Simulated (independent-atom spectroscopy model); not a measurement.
Calculated: specular X-ray reflectivity by Parratt recursion with Névot-Croce roughness and Henke factors; no beam divergence or background; θ is the grazing angle of incidence, not 2θ. Photon energy 6930.3 eV (λ = 1.7890 Å).

Q: A film of Pt lies on Si (density 2.33 g/cm³, roughness 0.46 nm). What thickness, density and surface roughness give this curve?

(θ (°), log₁₀ R): (0.100, -0.02), (0.150, -0.03), (0.200, -0.03), (0.250, -0.05), (0.300, -0.06), (0.350, -0.07), (0.400, -0.08), (0.450, -0.10), (0.500, -0.13), (0.550, -0.16), (0.600, -0.21), (0.650, -0.29), (0.700, -0.45), (0.750, -0.76), (0.800, -1.35), (0.850, -1.80), (0.900, -1.48), (0.950, -1.36), (1.000, -1.42), (1.050, -1.62), (1.100, -2.00), (1.150, -2.67), (1.200, -3.37), (1.250, -2.63), (1.300, -2.32), (1.350, -2.23), (1.400, -2.27), (1.450, -2.43), (1.500, -2.73), (1.550, -3.25), (1.600, -4.58), (1.650, -3.95), (1.700, -3.31), (1.750, -3.08), (1.800, -3.02), (1.850, -3.07), (1.900, -3.23), (1.950, -3.52), (2.000, -4.00), (2.050, -4.90), (2.100, -4.67), (2.150, -4.10), (2.200, -3.86), (2.250, -3.78), (2.300, -3.81), (2.350, -3.94), (2.400, -4.17), (2.450, -4.52), (2.500, -5.01), (2.550, -5.20)

A: The curve was made with thickness 10.5 nm, density 21.29 g/cm³ and roughness 0.64 nm. In a fit the fringe spacing fixes the thickness, the fringe contrast, and the critical angle where the film's is the higher one, the density, and the decay at high angle the roughness. Three successive clear minima on this grid, from 1.2° to 2.05°, give λ/(2Δsin θ) ≈ 12 nm without a refraction correction.
